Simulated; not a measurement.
TiS$_{2}$ (CdI2 type)

```xyz
3
Lattice="3.4104 0.0000 0.0000 -1.7052 2.9535 0.0000 0.0000 0.0000 5.7418" Properties=species:S:1:pos:R:3 pbc="T T T"
Ti     0.0000     0.0000     0.0000
S      0.0000     1.9690     1.4064
S      1.7052     0.9845     4.3354
```

The slice is a (1 -1 0 0) plane (indices of the conventional cell) through the point (0.000, 0.000, 0.000) (fractional), spanned by u = [110] and v = [001] in vectors of this cell: u (3.41 Å) and v (5.74 Å, at 90° to u). It covers one period; positions are fractions (u, v).

Method: r2SCAN+rVV10 (plane waves to 500 eV, PAW, scalar-relativistic). k mesh 16×16×8. Inside the PAW spheres the values are not all-electron values, and peaks at nuclei hang on which shells count as valence. The PAW data are the program's earlier set. TiS2 is run without spin polarisation. TiS2 was relaxed with its symmetry unable to fall.

Problem. Predict the map of the density of the lowest conduction band (whole band as if filled, smooth part) on the slice.

Solution. 
```tsv
v \ u	0.00	0.14	0.29	0.43	0.57	0.71	0.86
0.92	0.299	0.160	0.047	0.017	0.017	0.047	0.160
0.83	0.206	0.095	0.027	0.013	0.013	0.027	0.095
0.75	0.041	0.028	0.014	0.007	0.007	0.014	0.028
0.67	0.009	0.007	0.006	0.007	0.007	0.006	0.007
0.58	0.002	0.002	0.003	0.005	0.005	0.003	0.002
0.50	0.001	0.001	0.002	0.004	0.004	0.002	0.001
0.42	0.002	0.002	0.003	0.005	0.005	0.003	0.002
0.33	0.009	0.007	0.006	0.007	0.007	0.006	0.007
0.25	0.041	0.028	0.014	0.007	0.007	0.014	0.028
0.17	0.206	0.095	0.027	0.013	0.013	0.027	0.095
0.08	0.299	0.160	0.047	0.017	0.017	0.047	0.160
0.00	0.014	0.178	0.085	0.020	0.020	0.085	0.178
```

Values: density of the lowest conduction band (whole band as if filled, smooth part) in e/Å³.
